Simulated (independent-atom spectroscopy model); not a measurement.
Calculated thin-foil intensities (RBEB ionisation, xraylib yields and rates) for an ideal detector. Only a fixed set of main lines is modelled (Kα, Kβ; from Sc Lℓ, Lη, Lα, Lβ1-4,6,15, Lγ1-3; from Gd Mα and Mβ, which are rough), and Siegbahn partners within 80 eV are merged at their weighted mean. Lines under 0.5 % are left out. Conditions: 100 keV beam, spectrum up to 20 keV.

Question: Which composition gives this spectrum?

```csv
energy (keV),relative intensity
0.500,4.3
0.510,1.3
0.572,26.9
0.581,8.4
0.652,1.9
0.811,1.6
0.929,24.9
0.949,6.4
1.022,1.3
1.204,4.5
1.245,1.7
1.379,100.0
1.419,42.7
1.490,5.9
5.412,47.3
5.947,6.1
8.041,20.7
8.905,2.8
11.208,63.2
12.494,9.5
12.652,0.52
```

In this model the signal per atom, relative to the largest, is 0.946 for the peak at 5.412, 0.998 for the peak at 0.929, 1.00 for the peak at 1.379.

A. Cr₄Cu₃Se₈
B. CrCuSe₂
C. Cr₂CuSe₄
D. Cr₂Cu₂Se₅

Answer: C. Assignments: 0.500 Cr Lℓ, 0.510 Cr Lη, 0.572 Cr Lα1,2, 0.581 Cr Lβ1, 0.652 Cr Lβ3,4, 0.811 Cu Lℓ, 0.929 Cu Lα1,2, 0.949 Cu Lβ1, 1.022 Cu Lβ3,4, 1.204 Se Lℓ, 1.245 Se Lη, 1.379 Se Lα1,2, 1.419 Se Lβ1, 1.490 Se Lβ3,4, 5.412 Cr Kα1,2, 5.947 Cr Kβ1,3, 8.041 Cu Kα1,2, 8.905 Cu Kβ1,3, 11.208 Se Kα1,2, 12.494 Se Kβ1,3, 12.652 Se Kβ2. Intensity over signal per atom gives Cr 47.3/0.946 ≈ 50, Cu 24.9/0.998 ≈ 25, Se 100.0/1.00 ≈ 100, in the ratio 2 : 1 : 4.
